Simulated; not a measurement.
The slice is one period of a {100} plane through atoms; its size isn't given.

All values below come from r2SCAN (plane waves to 500 eV, PAW, scalar-relativistic). Near the nuclei the fields are pseudised (PAW); where an atom keeps semicore shells as valence, they peak there.

```
|99998765421100000000011245678999|
|99988765321100000000011235678899|
|99887654321100000000011234567889|
|88876654321111111111111234566788|
|77766543221111111111111223456677|
|66655432211112222222111122345566|
|55544322222222222222222222234455|
|44333222222233333333322222223334|
|22222212222333444443332222122222|
|11111112223344455544433222111111|
|11111112233445556555443322111111|
|00001112334456666666544332111000|
|00001122334566677766654332211000|
|00001122344566777776654432211000|
|00001122345567777777655432211000|
|00001122345667777777665432211000|
|00001122345567777777655432211000|
|00001122344566777776654432211000|
|00001122334566677766654332211000|
|00001112334456666666544332111000|
|11111112233445556555443322111111|
|11111112223344455544433222111111|
|22222212222333444443332222122222|
|44333222222233333333322222223334|
|55544322222222222222222222234455|
|66655432211112222222111122345566|
|77766543221111111111111223456677|
|88876654321111111111111234566788|
|99887654321100000000011234567889|
|99988765321100000000011235678899|
|99998765421100000000011245678999|
|99998765421100000000011245678999|
```
Scale: ten equal steps from -0.95 (start of '0') to 1.46 (end of '9'), in the order '0123456789'. Values: log₁₀ of the valence density in e/Å³. The map has 32 points along u (one character each, u = 0 at the left) and 32 along v (v = 0 in the bottom row). The scale is logarithmic, as a density can span decades between atoms and voids.

```
|xxxx9764310000000000000134679xxx|
|xxxx8764210000000000000124678xxx|
|xxx886532100000111000001235688xx|
|x9887643100001122211000013467889|
|87766431000012344432100001346677|
|66654321000134566654310001234566|
|54433110001356788876531000113344|
|33221000013578899988753100001223|
|11110000136789999999876310000111|
|00000001368999999999998631000000|
|00000013579999999999999753100000|
|0000013578999998x899999875310000|
|00001246899999xxxxx9999986421000|
|0000135789999xxxxxxx999987531000|
|0001246899998xxxxxxx899998642100|
|000124689999xxxxxxxxx99998642100|
|0001246899998xxxxxxx899998642100|
|0000135789999xxxxxxx999987531000|
|00001246899999xxxxx9999986421000|
|0000013578999998x899999875310000|
|00000013579999999999999753100000|
|00000001368999999999998631000000|
|11110000136789999999876310000111|
|33221000013578899988753100001223|
|54433110001356788876531000113344|
|66654321000134566654310001234566|
|87766431000012344432100001346677|
|x9887643100001122211000013467889|
|xxx886532100000111000001235688xx|
|xxxx8764210000000000000124678xxx|
|xxxx9764310000000000000134679xxx|
|xxxxx86531000000000000013568xxxx|
```
Scale: ten equal steps from 0.07 (start of '0') to 0.82 (end of '9'), in the order '0123456789'. Values: electron localisation function (ELF). The map has 32 points along u (one character each, u = 0 at the left) and 32 along v (v = 0 in the bottom row). Points within 0.4 Å of a nucleus are blanked (x), as the pseudised field means little there.

Which relaxed crystal do these maps come from?
A. LiF (rock salt)
B. NaF (rock salt)
C. hypothetical FeGe (rock salt)
D. MnO (rock salt)

D, MnO (rock salt). Atoms on the slice: O at (0.50, 0.50); Mn at (0.00, 0.00)

All were relaxed with their symmetry unable to fall. At this level the bands of MnO touch or barely overlap; measurements give the solid a gap. FeGe was placed on the rocksalt prototype; in this space group it isn't among the measured cells at hand, so it is a hypothetical phase, unless it forms under other conditions; the measured ambient cells at hand have space group No. 198. MnO is run spin-polarised and with no Hubbard U; the real compound is an antiferromagnetic insulator, a state that this run doesn't describe. Relaxed FeGe ends ferromagnetic. Relaxed MnO ends ferromagnetic. Other magnetic orders were not checked, so this need not be the ground state. (This holds for the magnetic or f-shell members.)
